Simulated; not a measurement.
Al2Au (fluorite or antifluorite type), relaxed and computed with several functionals (plane waves, PAW).

```
functional  a (Å)  ΔH_f (eV/atom)  B₀ by P(V) fit (GPa)  K_Hill (GPa)  G_Hill (GPa)  highest Γ mode, no LO–TO term (cm⁻¹)  Θ_D (K)
----------  -----  --------------  --------------------  ------------  ------------  ------------------------------------  -------
PBEsol      6.003           -0.45                   115           115          40.9                                   263      294
PBE         6.061           -0.43                   104           105          37.5                                   249      282
LDA         5.956           -0.50                   121           122          42.9                                   268      300
r²SCAN      6.010           -0.49                   118           118          44.7                                   262      307
```

All cells were relaxed under the symmetry of their starts (and spin orders); stability against distortions was not tested throughout. Spin–orbit coupling is left out wherever it is not named.

Potentials: the later of the program's two PAW sets.

The program is a plane-wave DFT code.

Formation energies count from the lowest solids of the elements computed at the same level, not from gases.
